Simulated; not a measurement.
AlGaN2 in space group P-4m2 (No. 115; Al on 1c, Ga on 1a, N on 2g) at seven volumes, PBEsol in a plane-wave PAW code, shape and atoms relaxed at each. One row is withheld.

```csv
V (Å³/atom),P (GPa),gap on the k-mesh (eV)
9.938,22.25,3.41
10.265,13.67,3.23
10.593,6.31,3.00
10.921,0.00,2.78
11.248,-5.41,2.56
11.576,-10.05,2.36
11.904,?,?
```

Task: Fit the shown pressures and predict the withheld one.

Result: P = (3/2)B₀(x^(7/2) − x^(5/2))[1 + (3/4)(B′ − 4)(x − 1)] with x = (V₀/V)^(2/3). Least squares on the six rows gives V₀ = 10.921 Å³/atom, B₀ = 194 GPa, B′ = 4.10. At V = 11.904, x = 0.9442 and P = -14.02 GPa. The run itself gave -14.02 GPa.

Task: Do the same for the gap.

Result: A parabola in y = ln(V/V₀) gives E_g = 2.79 + (-7.2)y + (-5)y² eV; at y = 0.0862 that is 2.13 eV. The run gave 2.16 eV.

The workflow started from a Materials Project entry (that database holds measured and hypothetical structures alike); the Crystallography Open Database copy checked does not list it. With Al and Ga taken as one species the cell has the higher symmetry F-43m, so it may be an ordered model of a mixed-site phase. Whether it is the stable phase at ambient conditions was not checked. The cell was relaxed with PBEsol under the symmetry of its start; whether a distortion lowers the energy is not shown. Scalar-relativistic: spin–orbit coupling is off unless named, which matters more the heavier the elements.

Potentials: the later of the program's two PAW sets.
